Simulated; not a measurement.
**Si as a free-standing sheet: computed properties**

Si:
```xyz
6
Lattice="5.7154 0.0000 0.0000 0.0000 7.1455 0.0000 0.0000 0.0000 28.0000" Properties=species:S:1:pos:R:3 pbc="T T F"
Si     2.8577     2.5296    14.5076
Si     2.8577     4.6159    13.4924
Si     4.5720     1.1425    13.9218
Si     4.5720     6.0031    14.0782
Si     1.1434     1.1425    13.9218
Si     1.1434     6.0031    14.0782
```
Free-standing layer in the xy plane with vacuum along z and no interaction between images.

Method: PBE in a plane-wave PAW code. Lattice and atoms are relaxed at this level; other levels are named.

**Structure**

```
Property                                                 Result
-------------------------------------  ------------------------
In-plane lattice                       a = 5.715 Å, b = 7.146 Å
Distance between the outermost nuclei                    1.02 Å
```

**Electronic structure**

```
Item                    Result
--------------------  --------
Electronic character  metallic
Work function          4.41 eV
```

Space group P2/m. The layer was typed in or built on a layer type; whether it exists free-standing was not checked. The PBE relaxation kept the symmetry of its start; whether a distortion lowers the energy is not shown.

Potentials: the later of the program's two PAW sets.
